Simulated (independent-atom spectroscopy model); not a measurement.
Calculated thin-foil intensities (RBEB ionisation, xraylib yields and rates) for an ideal detector. Only a fixed set of main lines is modelled (Kα, Kβ; from Sc Lℓ, Lη, Lα, Lβ1-4,6,15, Lγ1-3; from Gd Mα and Mβ, which are rough), and Siegbahn partners within 80 eV are merged at their weighted mean. Lines under 0.5 % are left out. Conditions: 120 keV beam, spectrum up to 40 keV.

Q: Which composition gives this spectrum?

```
energy (keV)  relative intensity
       1.037                 4.9
       1.068                 1.9
       1.188               100.0
       1.219                42.3
       1.291                 5.5
       1.979                78.0
       2.052                30.2
       4.633                 1.8
       5.146                0.53
       5.228                44.4
       5.722                19.3
       5.723                 2.9
       5.829                 4.3
       6.090                 7.3
       6.604                 3.3
       6.894                 1.7
       8.041                 2.1
       9.167                44.1
       9.876                75.1
      10.510                 2.8
      10.525                0.52
      10.708                16.3
      10.868                 3.3
      10.919                 8.1
      10.980                10.8
      12.513                 3.1
      12.841                0.69
      12.924                0.88
      36.847                 1.7
      37.361                 3.1
```

In this model the signal per atom, relative to the largest, is 0.641 for the peak at 1.188, 1.00 for the peak at 1.979, 0.568 for the peak at 5.228.

A. NdGe₂Ir
B. Nd₂Ge₃Ir
C. NdGe₂Ir₂
D. Nd₂Ge₅Ir₃

A: A. Assignments: 1.037 Ge Lℓ, 1.068 Ge Lη, 1.188 Ge Lα1,2, 1.219 Ge Lβ1, 1.291 Ge Lβ3,4, 1.979 Ir Mα1,2, 2.052 Ir Mβ, 4.633 Nd Lℓ, 5.146 Nd Lη, 5.228 Nd Lα1,2, 5.722 Nd Lβ1, 5.723 Nd Lβ4, 5.829 Nd Lβ3, 6.090 Nd Lβ2,15, 6.604 Nd Lγ1, 6.894 Nd Lγ2,3, 8.041 Ir Lℓ, 9.167 Ir Lα1,2, 9.876 Ge Kα1,2, 10.510 Ir Lβ4, 10.525 Ir Lβ6, 10.708 Ir Lβ1, 10.868 Ir Lβ3, 10.919 Ir Lβ2,15, 10.980 Ge Kβ1,3, 12.513 Ir Lγ1, 12.841 Ir Lγ2, 12.924 Ir Lγ3, 36.847 Nd Kα2, 37.361 Nd Kα1. Intensity over signal per atom gives Ge 100.0/0.641 ≈ 160, Ir 78.0/1.00 ≈ 78, Nd 44.4/0.568 ≈ 78, in the ratio 2 : 1 : 1.
